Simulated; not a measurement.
BeBr$_{2}$ (Ibam), relaxed with PBE (plane waves, PAW): a = 6.4814 Å, b = 11.8969 Å, c = 5.5866 Å, α = 90.00°, β = 90.00°, γ = 90.00°.

| Quantity | Result |
|---|---|
| gap (eV) | 5.16 |
| ΔH_f (eV/atom) | -1.04 |

Q: The same phase is relaxed and computed with r²SCAN+D4 in the same code. What are the cell and these values now?

A: a = 5.584 Å, b = 10.495 Å, c = 5.532 Å, α = β = γ = 90.00°.

* **gap (eV)**: 6.01
* **ΔH_f (eV/atom)**: -1.15

Relaxed far from the usual cell of the phase: BeBr2, Ibam (Be on 4a, Br on 8j) with PBE. Standing as an ambient phase not checked: BeBr2, Ibam (Be on 4a, Br on 8j). Weakly bound layers, chains or molecules computed without a dispersion correction, so cells and soft constants are ill determined: BeBr2, Ibam (Be on 4a, Br on 8j) with PBE. All cells were relaxed under the symmetry of their starts (and spin orders); stability against distortions was not tested throughout. Scalar-relativistic: spin–orbit coupling is off unless named, which matters more the heavier the elements.

Potentials: the later of the program's two PAW sets.

The program is a plane-wave DFT code.

Formation energies count from the lowest solids of the elements computed at the same level, not from gases.
